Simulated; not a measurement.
SiO₂ in space group Ama2 (No. 40; Si on 8c, O on 4a, O on 8c, O on 4b) at seven volumes, plane-wave PAW LDA, shape and atoms relaxed at each. One row is withheld.

```csv
V (Å³/atom),P (GPa),gap on the k-mesh (eV)
13.594,?,?
14.042,1.42,5.80
14.491,0.66,5.71
14.939,-0.01,5.63
15.387,-0.62,5.55
15.835,-1.15,5.48
16.283,-1.63,5.41
```

### Question
Fit the shown pressures and predict the withheld one.

### Answer
P = (3/2)B₀(x^(7/2) − x^(5/2))[1 + (3/4)(B′ − 4)(x − 1)] with x = (V₀/V)^(2/3). Least squares on the six rows gives V₀ = 14.929 Å³/atom, B₀ = 21.3 GPa, B′ = 2.83. At V = 13.594, x = 1.0644 and P = 2.27 GPa. The run itself gave 2.32 GPa.

### Question
Do the same for the gap.

### Answer
A parabola in y = ln(V/V₀) gives E_g = 5.63 + (-2.7)y + (2)y² eV; at y = -0.0937 that is 5.89 eV. The run gave 5.89 eV.

The first step of the workflow began from a Materials Project structure, measured or hypothetical; the Crystallography Open Database copy checked does not list it. It is not α-quartz, the stable phase at ambient conditions (space group No. 152 or 154, by handedness). The LDA relaxation kept the symmetry of its start; phonons on a q-mesh show no instability.

Potentials: the later of the program's two PAW sets.
